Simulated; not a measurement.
BaCuTeF in space group P4/nmm (No. 129; Ba on 2c, Cu on 2a, Te on 2c, F on 2b) at seven volumes, DFT-PBEsol with PAW potentials, shape and atoms relaxed at each. One row is withheld.

```json
[
 {"V (Å³/atom)": "20.046", "P (GPa)": "?", "gap on the k-mesh (eV)": "?"},
 {"V (Å³/atom)": "20.707", "P (GPa)": "3.74", "gap on the k-mesh (eV)": "0.72"},
 {"V (Å³/atom)": "21.368", "P (GPa)": "1.72", "gap on the k-mesh (eV)": "0.79"},
 {"V (Å³/atom)": "22.029", "P (GPa)": "0.01", "gap on the k-mesh (eV)": "0.85"},
 {"V (Å³/atom)": "22.690", "P (GPa)": "-1.45", "gap on the k-mesh (eV)": "0.89"},
 {"V (Å³/atom)": "23.351", "P (GPa)": "-2.69", "gap on the k-mesh (eV)": "0.92"},
 {"V (Å³/atom)": "24.012", "P (GPa)": "-3.73", "gap on the k-mesh (eV)": "0.95"}
]
```

Fit the shown pressures and predict the withheld one.

Third-order Birch–Murnaghan: P = (3/2)B₀(x^(7/2) − x^(5/2))[1 + (3/4)(B′ − 4)(x − 1)] with x = (V₀/V)^(2/3). Least squares on the six rows gives V₀ = 22.031 Å³/atom, B₀ = 52.53 GPa, B′ = 4.46. At V = 20.046, x = 1.0650 and P = 6.13 GPa. The run itself gave 6.07 GPa.

Do the same for the gap.

A parabola in y = ln(V/V₀) gives E_g = 0.85 + (1.7)y + (-6)y² eV; at y = -0.0944 that is 0.64 eV. The run gave 0.63 eV.

The workflow started from a Materials Project entry (that database holds measured and hypothetical structures alike); the Crystallography Open Database copy checked does not list it. Its standing as an ambient phase is unchecked. Symmetry was held in the PBEsol relaxation; phonons show weakly imaginary modes. No spin polarisation was allowed. No Hubbard U is applied. Scalar-relativistic: spin–orbit coupling is off unless named, which matters more the heavier the elements.

Potentials: the later of the program's two PAW sets.
